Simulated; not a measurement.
MoAs₄Si₂:
```yaml
crystal:
  lattice:
    - [3.61752, 0.00000, 0.00000]
    - [-1.80876, 3.13286, 0.00000]
    - [0.00000, 0.00000, 46.00000]
  atoms:
    - { symbol: As, position: [0.33333, 0.66667, 0.39211] }
    - { symbol: Si, position: [0.66667, 0.33333, 0.41632] }
    - { symbol: As, position: [0.66667, 0.33333, 0.46751] }
    - { symbol: Mo, position: [0.00000, 0.00000, 0.50000] }
    - { symbol: As, position: [0.66667, 0.33333, 0.53249] }
    - { symbol: Si, position: [0.66667, 0.33333, 0.58368] }
    - { symbol: As, position: [0.33333, 0.66667, 0.60789] }
```
The layer is periodic in x and y and isolated along z.

Relaxed with PBE. Special points in fractions of this cell's reciprocal vectors: Γ (0.000, 0.000, 0.000); M (0.500, 0.000, 0.000); K (0.333, 0.333, 0.000).

Task: List the band energies nearest the valence-band maximum at these points for PBE with spin–orbit coupling in a plane-wave PAW code.

Result: In eV from the valence-band maximum; about four levels below and three above (degenerate sets whole), none deeper than 8.9 eV; points with the same levels are listed once.

| k | below | above |
|---|---|---|
| Γ | -0.68 -0.68 -0.28 -0.28 | 2.28 2.28 2.29 2.29 |
| M | -0.94 -0.94 -0.72 -0.72 | 1.19 1.19 1.25 1.25 |
| K | -1.84 -1.83 -0.18 0.00 | 0.50 0.52 0.86 |

Space group P-6m2 (MA2Z4 (prismatic core, outer Z over the empty site)-type). The layer was typed in or built on a layer type; whether it exists free-standing was not checked. The cell was relaxed with PBE under the symmetry of its start; whether a distortion lowers the energy is not shown. No spin polarisation was allowed.

Potentials: the later of the program's two PAW sets.
